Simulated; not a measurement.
**Pressure against volume in LaSb**

The cell was reached from a generator's guess, though it ends in a space group that the part of the Crystallography Open Database at hand lists for this formula.

Method: DFT PBE, scalar-relativistic, plane waves, PAW. Cutoff 420 eV, Γ-centred 12×12×12 mesh (2-atom cell), Gaussian smearing of 0.10 eV, no spin polarisation.

```cif
data_structure
_symmetry_space_group_name_H-M 'P 1'
_symmetry_Int_Tables_number 1
_cell_length_a 4.6312
_cell_length_b 4.6312
_cell_length_c 4.6312
_cell_angle_alpha 60.000
_cell_angle_beta 60.000
_cell_angle_gamma 60.000
_cell_volume 70.24
loop_
_atom_site_label
_atom_site_type_symbol
_atom_site_fract_x
_atom_site_fract_y
_atom_site_fract_z
_atom_site_occupancy
La1 La 0.00000 0.00000 0.00000 1
Sb1 Sb 0.50000 0.50000 0.50000 1
```

The cell was set to several volumes, with shape and atoms relaxed at each where symmetry leaves them free. Pressure is positive in compression, and energies count from the lowest row. No row has a gap on its mesh.

| row | V (Å³/atom) | P (GPa) | ΔE (meV/atom) |
| --- | --- | --- | --- |
| 1 | 30.904 | 8.61 | 101.6 |
| 2 | 31.957 | 5.93 | 54.0 |
| 3 | 33.011 | ? | ? |
| 4 | 34.064 | 1.68 | 5.4 |
| 5 | 35.118 | 0.00 | 0.0 |
| 6 | 36.171 | -1.45 | 4.9 |
| 7 | 37.225 | -2.68 | 18.5 |
| 8 | 38.629 | -4.06 | 48.3 |

Problem. Find B = −V·ΔP/ΔV from rows 4 and 6 and from rows 1 and 2, and from the two its slope B′ and its value B0 at zero pressure.

Solution. Rows 4 and 6 give −(34.064 + 36.171)/2 × (-1.45 − (1.68))/(36.171 − 34.064) = 52.2 GPa at a mean pressure of 0.11 GPa. Rows 1 and 2 give −(30.904 + 31.957)/2 × (5.93 − (8.61))/(31.957 − 30.904) = 80.0 GPa at a mean pressure of 7.27 GPa. So B′ = (80.0 − 52.2)/(7.27 − (0.11)) = 3.88 and B0 = 52.2 − 3.88 × (0.11) = 51.8 GPa. A third-order Birch–Murnaghan fit to all the energies gives B0 = 51.8 GPa and B′ = 4.1.

Problem. Estimate the pressure and energy of row 3.

Solution. From row 5, V0 = 35.118 × (1 + (0.00)/51.8) = 35.118 Å³/atom. Murnaghan's form P = (B0/B′)·[(V0/V)^B′ − 1] gives (51.8/3.88) × [(35.118/33.011)^3.88 − 1] = 3.62 GPa; the computed pressure is 3.64 GPa, so the estimate is off by -0.02 GPa. The work of compression from row 4, with the mean of the two pressures, gives ΔE = 5.4 + (3.62 + 1.68)/2 × (34.064 − 33.011)/160.2 × 1000 = 22.8 meV/atom (1 eV/Å³ = 160.2 GPa); the computed value is 22.7 meV/atom.

Spin–orbit coupling, which can matter for Sb, is left out. All volumes keep the k mesh of the relaxed cell. A later test with randomly moved atoms came back to the same energy, though modes that don't fit the test's cell weren't probed.

Wall time of the runs with 2 atoms in the input, where recorded: PBE single point (7 runs), 2.5 to 3.7 s each; PBE cell relaxation (2 runs), 15 to 38 s each. They ran on one thread of Intel Xeon 6975P-C (Granite Rapids). Launch command: `dft run input.yaml --threads 1 --pin off --max-ram 2560MiB --backend cpu --events-out ev --progress --plain --runs-dir out`. The times give a sense of scale, and aren't a controlled comparison. The hosts were shared with other jobs. The program was a development build.
